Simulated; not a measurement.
Relaxing lithium (A15)

Theory: DFT, LDA (PW92), plane waves (420 eV) with PAW, scalar-relativistic.

k-point mesh 5×5×5, Fermi-Dirac smearing 0.1 eV, no spin polarisation. Cell and atoms relax.

Starting structure:

```
Li
1.0
     5.57067    0.00000    0.00000
     0.00000    5.57067    0.00000
     0.00000    0.00000    5.57067
Li
8
Direct
  0.00000 0.00000 0.00000
  0.50000 0.50000 0.50000
  0.25000 0.00000 0.50000
  0.75000 0.00000 0.50000
  0.50000 0.25000 0.00000
  0.50000 0.75000 0.00000
  0.00000 0.50000 0.25000
  0.00000 0.50000 0.75000
```

Question: What cell does the relaxation end in?

Answer: Pm-3n with a = 5.339 Å; 19.02 Å³ per atom against 21.61 at the start (-12.0 %).

Question: How much energy does the relaxation gain?

Answer: 13.5 meV per atom.

The run behind this (8 atoms in its input) needed 6.5 s of wall time on 2 threads (processor not recorded). The program was a development build.
